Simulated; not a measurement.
A starting guess for BaTiNOF:

```xyz
5
Lattice="4.0500 0.0000 0.0000 0.0000 4.0500 0.0000 0.0000 0.0000 4.0500" Properties=species:S:1:pos:R:3 pbc="T T T"
Ba     2.0250     2.0250     2.0250
Ti     0.0000     0.0000     0.0000
N      2.0250     0.0000     0.0000
F      0.0000     2.0250     0.0000
O      0.0000     0.0000     2.0250
```

Spin-polarised; directions of the starting spins, atom by atom: 0 ↑ 0 0 0.

Question: What pressure does the unnamed program at the r²SCAN level (PAW) find here?

Answer: 1.0 GPa.

Question: Cell and atoms are relaxed under the start's symmetry. What changes?

Answer: The volume grows by 1.1 % and the energy changes by -9 meV/atom; space group Pmmm. Structure at the end of this first relaxation, on a coarse k-mesh:
```xyz
5
Lattice="3.9850 0.0000 0.0000 0.0000 4.1573 0.0000 0.0000 0.0000 4.0544" Properties=species:S:1:pos:R:3 pbc="T T T"
Ba     1.9925     2.0787     2.0272
Ti     0.0000     0.0000     0.0000
N      1.9925     0.0000     0.0000
F      0.0000     2.0787     0.0000
O      0.0000     0.0000     2.0272
```

The start of the workflow was typed in or built on a structure type; neither database checked (COD, Materials Project) lists it. Its standing as an ambient phase is unchecked. The cell was relaxed with r²SCAN under the symmetry of its start; its stability against distortions is not shown here. The workflow began spin-polarised and lost its moments. Spin–orbit coupling is left out wherever it is not named.

Potentials: the earlier of the program's two PAW sets. The files were generated under PBE; for other functionals the program regenerates the frozen cores, and for LDA and PBEsol the local potential too.
